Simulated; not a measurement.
W2CH2O2:
```yaml
crystal:
  lattice:
    - [2.94157, 0.00000, 0.00000]
    - [-1.47078, 2.54747, 0.00000]
    - [0.00000, 0.00000, 41.00000]
  atoms:
    - { symbol: H, position: [0.00000, 0.00000, 0.41008] }
    - { symbol: O, position: [0.00000, 0.00000, 0.43392] }
    - { symbol: W, position: [0.66667, 0.33333, 0.46907] }
    - { symbol: C, position: [0.00000, 0.00000, 0.50000] }
    - { symbol: W, position: [0.33333, 0.66667, 0.53093] }
    - { symbol: O, position: [0.00000, 0.00000, 0.56608] }
    - { symbol: H, position: [0.00000, 0.00000, 0.58992] }
```
Free-standing layer in the xy plane with vacuum along z and no interaction between images.

Relaxed with r²SCAN+D4. Special points in fractions of this cell's reciprocal vectors: Γ (0.000, 0.000, 0.000); M (0.500, 0.000, 0.000); K (0.333, 0.333, 0.000).

Question: List the band energies nearest the Fermi level at these points for plane-wave PAW r²SCAN+D4.

Answer: In eV from the Fermi level; about four levels below and three above (degenerate sets whole), none deeper than 8.9 eV; points with the same levels are listed once.

```
k                          below           above
-  -----------------------------  --------------
Γ        -0.13 -0.13 -0.10 -0.10  0.95 1.39 1.39
M        -6.61 -5.06 -4.99 -0.52  1.55 1.68 2.17
K  -6.69 -6.69 -6.38 -2.12 -2.12  0.50 0.86 0.86
```

Space group P-3m1 (M2XT2 MXene (hcp sites)-type). The layer was typed in or built on a layer type; whether it exists free-standing was not checked. The r²SCAN+D4 relaxation kept the symmetry of its start; its stability against distortions is not shown here. No spin polarisation was allowed. No Hubbard U is applied. Spin–orbit coupling is left out wherever it is not named.

Potentials: the later of the program's two PAW sets.
